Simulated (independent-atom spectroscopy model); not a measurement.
## X-ray reflectivity of V / TiSi₂ / Al₂O₃

Calculated: specular X-ray reflectivity by Parratt recursion with Névot-Croce roughness and Henke factors; no beam divergence or background; θ is the grazing angle of incidence, not 2θ. Photon energy 8047.8 eV; layers from the top.

```
layer  density (g/cm³)  thickness (nm)  roughness of its top (nm)
    V             5.89            2.22                       0.16
TiSi₂             3.43            33.9                       0.36
Al₂O₃             3.95       substrate                       0.87
```

```csv
θ (°),log₁₀ R
0.08,-0.02
0.11,-0.03
0.14,-0.04
0.17,-0.05
0.2,-0.07
0.23,-0.10
0.26,-0.19
0.29,-0.44
0.32,-1.13
0.35,-1.05
0.38,-1.36
0.41,-1.51
0.44,-1.48
0.47,-1.68
0.5,-1.84
0.53,-1.80
0.56,-1.88
0.59,-2.06
0.62,-2.10
0.65,-2.09
0.68,-2.19
0.71,-2.32
0.74,-2.33
0.77,-2.34
0.8,-2.44
0.83,-2.55
0.86,-2.55
0.89,-2.58
0.92,-2.67
0.95,-2.76
0.98,-2.77
1.01,-2.80
1.04,-2.89
1.07,-2.97
1.1,-2.99
1.13,-3.02
1.16,-3.11
1.19,-3.19
1.22,-3.21
1.25,-3.25
```

The reflectivity stays below one half from 0.29° on. Away from its ends the grid shows 3 minima deeper than 0.02 in log₁₀ R, and log₁₀ R is -3.2 at 1.25°.
